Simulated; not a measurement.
# Fe₃CoGe₄ and its competing phases

The calculation used an electronic-structure code, DFT PBE, scalar-relativistic, plane waves, PAW. Settings: cutoff 420 eV, Γ-centred meshes spaced at most about 0.3 Å⁻¹, and about 0.25 Å⁻¹ or finer for metals (2π included), Gaussian smearing. Spin is collinear in cells that carry moments; the others ran without spin or lost their moments.

Formation energies are uncorrected and refer to the elements' standard structures at the same level.

All energies are static (0 K, no zero-point motion). For metals, differences of a few meV/atom aren't resolved. The magnetic state reached may not be the lowest.

The competitors are the elements and 22 reference phases of this chemical system (from databases or known types, among them Co2Ge, Co3Ge2, Co4Ge, CoGe, CoGe2, CoGe3, Fe13Co3, Fe13Ge3), relaxed at the same level; other known phases may be missing.

The candidate was reached from: Co/Fe ordered on a cell of FeGe.

```yaml
crystal:
  lattice:
    - [5.98397, -1.96244, 0.00000]
    - [5.98397, 1.96244, 0.00000]
    - [-1.24089, 0.00000, 4.73205]
  atoms:
    - { symbol: Ge, position: [0.18438, 0.18438, 0.84319] }
    - { symbol: Ge, position: [0.81562, 0.81562, 0.15681] }
    - { symbol: Ge, position: [0.42930, 0.42930, 0.69925] }
    - { symbol: Ge, position: [0.57069, 0.57069, 0.30075] }
    - { symbol: Fe, position: [0.00000, 0.00000, 0.00000] }
    - { symbol: Fe, position: [0.79352, 0.79352, 0.63885] }
    - { symbol: Fe, position: [0.20648, 0.20648, 0.36115] }
    - { symbol: Co, position: [0.00000, 0.00000, 0.50000] }
```

Q: Is it stable, and against what?

A: Not stable. Its formation energy is -0.120 eV/atom. The lowest competing mixture at this composition is this:

| phase | space group | source | share of atoms | ΔE_f (eV/atom) |
| --- | --- | --- | --- | --- |
| CoGe | C2/m (No. 12) | Materials Project | 0.2500 | -0.205 |
| FeGe | P6/mmm (No. 191) | Materials Project | 0.7500 | -0.122 |

The mixture lies at -0.143 eV/atom, and the candidate lies 23 meV/atom above it (22 meV/atom from unrounded values). The candidate matches no cell in the subsets of the Crystallography Open Database and the Materials Project at hand. That margin is within the range where metastable phases are often made. Whether it is a true minimum wasn't tested by phonons. It carries parallel moments up to 1.9 μB.
